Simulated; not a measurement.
## CuAu-type PaTl

Level of theory: DFT, PBEsol, scalar-relativistic, collinear spin; plane waves to 420 eV with PAW datasets, 10×10×6 k-mesh, Gaussian smearing of 0.05 eV. The datasets are the program's generated set soft_2.

```xyz
2
Lattice="3.2135 0.0000 0.0000 0.0000 3.2135 0.0000 0.0000 0.0000 4.7534" Properties=species:S:1:pos:R:3 pbc="T T T"
Pa    0.0000    0.0000    0.0000
Tl    1.6067    1.6067    2.3767
```

This is a trial structure made by placing the elements on a prototype's sites, so it needn't be the stable form.

Magnetic state: non-magnetic, site spin moments none.

The cell above was scaled in volume, and shape and atoms were relaxed at each volume within its symmetry. Energies are counted from the cell above.

The cell is relaxed to zero pressure at this level.

```json
{"V (Å³/atom)": "23.56", "ΔE (meV/atom)": "12.6", "P (GPa)": "4.3"}
{"V (Å³/atom)": "24.05", "ΔE (meV/atom)": "3.0", "P (GPa)": "2.0"}
{"V (Å³/atom)": "24.54", "ΔE (meV/atom)": "0.0", "P (GPa)": "0.0"}
{"V (Å³/atom)": "25.03", "ΔE (meV/atom)": "2.8", "P (GPa)": "-1.8"}
{"V (Å³/atom)": "25.52", "ΔE (meV/atom)": "10.9", "P (GPa)": "-3.4"}
```

Q: What do the points give for the equilibrium volume, the bulk modulus and its pressure derivative (third-order Birch–Murnaghan)?

A: V0 = 24.54 Å³/atom, B0 = 95 GPa, B0′ = 4.9.

B0·V0 = 95.3 GPa × 24.54 Å³ = 14.60 eV/atom sets the scale: near the minimum ΔE ≈ ½ B0 V0 x², with x = V/V0 − 1, and a pressure of 1.0 GPa squeezes the volume by about 1 %. At the ends of the curve: x = −4.0 % predicts 11.6 meV/atom and the run gives 12.6; x = +4.0 % predicts 11.7 meV/atom and the run gives 10.9. Compression costs more and expansion less than the parabola says, since the crystal stiffens as it shrinks; B0′ measures that.

Scalar-relativistic only: spin–orbit splittings of the heavy atoms' levels are missing. The run wasn't fully tested for a lower electronic state. The starting moments died out; a magnetic state reached from other starts isn't excluded. The run is a metal.

Timing: 5 of the runs behind this (inputs of 2 atoms) took 11 to 12 s of wall time each (median 11 s), on 4 threads (processor not recorded). The program was a development build.
